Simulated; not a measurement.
MoP$_{4}$Si$_{2}$:
```xyz
7
Lattice="3.4712 0.0000 0.0000 -1.7356 3.0062 0.0000 0.0000 0.0000 45.0000" Properties=species:S:1:pos:R:3 pbc="T T F"
P      0.0000     2.0041    17.8125
Si     1.7356     1.0021    18.8363
P      1.7356     1.0021    21.0769
Mo     0.0000     0.0000    22.5000
P      1.7356     1.0021    23.9231
Si     1.7356     1.0021    26.1637
P      0.0000     2.0041    27.1875
```
Free-standing layer in the xy plane with vacuum along z and no interaction between images.

In-plane strain on the PBE-relaxed layer, atoms relaxed; plane-wave PAW PBE. Band edges on the k-mesh, from the upper vacuum level. Strained cells keep their symmetry and size, so buckling under compression is not allowed; words on stability below refer to the unstrained layer.

| strain x / y (%) | ΔE (meV/atom) | tension xx (N/m) | tension yy (N/m) | thickness (Å) | VBM (eV) | CBM (eV) |
|---|---|---|---|---|---|---|
| -4 / -4 | 42.4 | -12.21 | -12.21 | 9.60 | -4.92 | -4.02 |
| -2 / -2 | (withheld) | (withheld) | (withheld) | (withheld) | (withheld) | (withheld) |
| -1 / 0 | 1.0 | -2.19 | -0.54 | 9.40 | -5.21 | -4.50 |
| 0 / 0 | 0.0 | 0.00 | 0.00 | 9.37 | -5.26 | -4.58 |
| 1 / 0 | 1.0 | 2.08 | 0.57 | 9.35 | -5.30 | -4.65 |
| 2 / 2 | 9.8 | 5.07 | 5.07 | 9.27 | -5.43 | -4.86 |
| 4 / 4 | (withheld) | (withheld) | (withheld) | (withheld) | (withheld) | (withheld) |

Task: What belongs in the gaps?

Result: 
- 4 / 4, ΔE (meV/atom): 37.9
- 4 / 4, tension xx (N/m): 9.49
- 4 / 4, tension yy (N/m): 9.49
- 4 / 4, thickness (Å): 9.18
- 4 / 4, VBM (eV): -5.38
- 4 / 4, CBM (eV): -5.11
- -2 / -2, ΔE (meV/atom): 10.3
- -2 / -2, tension xx (N/m): -5.73
- -2 / -2, tension yy (N/m): -5.73
- -2 / -2, thickness (Å): 9.48
- -2 / -2, VBM (eV): -5.08
- -2 / -2, CBM (eV): -4.25

Space group P-6m2 (MA2Z4 (prismatic core, outer Z over the empty site)-type). The layer was typed in or built on a layer type; whether it exists free-standing was not checked. Symmetry was held in the PBE relaxation; its stability against distortions is not shown here. The run is not spin-polarised. Scalar-relativistic: spin–orbit coupling is off unless named, which matters more the heavier the elements.

Potentials: the later of the program's two PAW sets.
